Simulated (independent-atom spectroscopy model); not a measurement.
# X-ray reflectivity of Si₃N₄ / MgO

Model calculation of the specular X-ray reflectivity by Parratt recursion with Névot-Croce roughness and Henke factors; no beam divergence or background; θ is the grazing angle of incidence, not 2θ. Photon energy 8047.8 eV; layers from the top.

```tsv
layer	density (g/cm³)	thickness (nm)	roughness of its top (nm)
Si₃N₄	2.97	1.99	0.32
MgO	3.58	substrate	0.34
```

(θ (°), log₁₀ R): (0.100, 0.00), (0.150, -0.01), (0.200, -0.01), (0.250, -0.02), (0.300, -0.76), (0.350, -1.30), (0.400, -1.67), (0.450, -1.96), (0.500, -2.22), (0.550, -2.44), (0.600, -2.64), (0.650, -2.83), (0.700, -3.00), (0.750, -3.17), (0.800, -3.32), (0.850, -3.46), (0.900, -3.60), (0.950, -3.72), (1.000, -3.84), (1.050, -3.95), (1.100, -4.05), (1.150, -4.13), (1.200, -4.21), (1.250, -4.29), (1.300, -4.35), (1.350, -4.41), (1.400, -4.47), (1.450, -4.52), (1.500, -4.56), (1.550, -4.61), (1.600, -4.66), (1.650, -4.70), (1.700, -4.74), (1.750, -4.79), (1.800, -4.84), (1.850, -4.88), (1.900, -4.93), (1.950, -4.98), (2.000, -5.03), (2.050, -5.08)

The reflectivity stays below one half from 0.3° on. Away from its ends the grid shows no minima deeper than 0.02 in log₁₀ R, and log₁₀ R is -5.1 at 2.05°.
